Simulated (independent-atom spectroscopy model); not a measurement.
Line intensities are computed for a thin foil, without absorption or detector efficiency. Only a fixed set of main lines is modelled (Kα, Kβ; from Sc Lℓ, Lη, Lα, Lβ1-4,6,15, Lγ1-3; from Gd Mα and Mβ, which are rough), and Siegbahn partners within 80 eV are merged at their weighted mean. Lines under 0.5 % are left out. Conditions: 60 keV beam, spectrum up to 20 keV.

Question: Which composition gives this spectrum?

```tsv
energy (keV)	relative intensity
0.395	5.3
0.401	1.9
0.452	12.8
0.458	4.7
0.529	1.8
3.188	3.8
3.437	1.2
3.604	100.0
3.844	43.3
3.915	16.5
3.980	0.78
4.101	12.6
4.349	5.6
4.509	47.6
4.600	3.3
4.932	6.2
```

In this model the signal per atom, relative to the largest, is 0.951 for the peak at 4.509, 1.00 for the peak at 3.604.

A. TiSb₂
B. Ti₂Sb
C. TiSb
D. Ti₁₃Sb₃

Answer: A. Assignments: 0.395 Ti Lℓ, 0.401 Ti Lη, 0.452 Ti Lα1,2, 0.458 Ti Lβ1, 0.529 Ti Lβ3,4, 3.188 Sb Lℓ, 3.437 Sb Lη, 3.604 Sb Lα1,2, 3.844 Sb Lβ1, 3.915 Sb Lβ3,4, 3.980 Sb Lβ6, 4.101 Sb Lβ2,15, 4.349 Sb Lγ1, 4.509 Ti Kα1,2, 4.600 Sb Lγ2,3, 4.932 Ti Kβ1,3. Intensity over signal per atom gives Ti 47.6/0.951 ≈ 50, Sb 100.0/1.00 ≈ 100, in the ratio 1 : 2.
